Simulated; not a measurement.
MoN:
```cif
data_MoN
_chemical_formula_sum 'Mo1 N1'
_space_group_name_H-M_alt 'P-6m2'
_space_group_IT_number 187
_space_group_name_Hall 'P -6 2'
_cell_length_a 2.83101
_cell_length_b 2.83101
_cell_length_c 2.80619
_cell_angle_alpha 90.000
_cell_angle_beta 90.000
_cell_angle_gamma 120.000
loop_
_atom_site_label
_atom_site_type_symbol
_atom_site_symmetry_multiplicity
_atom_site_Wyckoff_symbol
_atom_site_fract_x
_atom_site_fract_y
_atom_site_fract_z
_atom_site_occupancy
Mo1 Mo 1 a 0.00000 0.00000 0.00000 1
N1 N 1 f 0.66667 0.33333 0.50000 1
```

Relaxed with DFT-LDA with PAW potentials. Indices refer to the conventional cell of P-6m2, a = b = 2.831 Å, c = 2.806 Å, α = β = 90.00°, γ = 120.00°.

### Question
Simulate the powder diffraction pattern (Cu Kα, λ = 1.54184 Å; lines above 1 %) up to 2θ = 90°.

### Answer
Simulated powder pattern, Cu Kα, λ = 1.54184 Å (kinematic, ideal powder, no thermal factors, no anomalous dispersion; the 30 strongest lines at most, above 1 %, up to 2θ = 90°):

```json
[
 {"2θ (°)": "31.89", "d (Å)": "2.806", "I/Imax (%)": "38", "hkl": "(0001)"},
 {"2θ (°)": "36.65", "d (Å)": "2.452", "I/Imax (%)": "93", "hkl": "(1 0 -1 0)"},
 {"2θ (°)": "49.36", "d (Å)": "1.846", "I/Imax (%)": "100", "hkl": "(1 0 -1 1)"},
 {"2θ (°)": "66.00", "d (Å)": "1.416", "I/Imax (%)": "22", "hkl": "(1 1 -2 0)"},
 {"2θ (°)": "66.66", "d (Å)": "1.403", "I/Imax (%)": "7.1", "hkl": "(0002)"},
 {"2θ (°)": "75.18", "d (Å)": "1.264", "I/Imax (%)": "20", "hkl": "(1 1 -2 1)"},
 {"2θ (°)": "77.94", "d (Å)": "1.226", "I/Imax (%)": "10", "hkl": "(2 0 -2 0)"},
 {"2θ (°)": "78.55", "d (Å)": "1.218", "I/Imax (%)": "20", "hkl": "(1 0 -1 2)"},
 {"2θ (°)": "86.67", "d (Å)": "1.123", "I/Imax (%)": "19", "hkl": "(2 0 -2 1)"}
]
```

The workflow started from a Materials Project entry (that database holds measured and hypothetical structures alike); the Crystallography Open Database copy checked does not list it. COD files the formula under space group No. 186, so this cell is another polymorph or a model. Its standing as an ambient phase is unchecked. The cell was relaxed with LDA under the symmetry of its start; of distortions, only those at the zone centre were tested. No spin polarisation was allowed.

Potentials: the later of the program's two PAW sets.
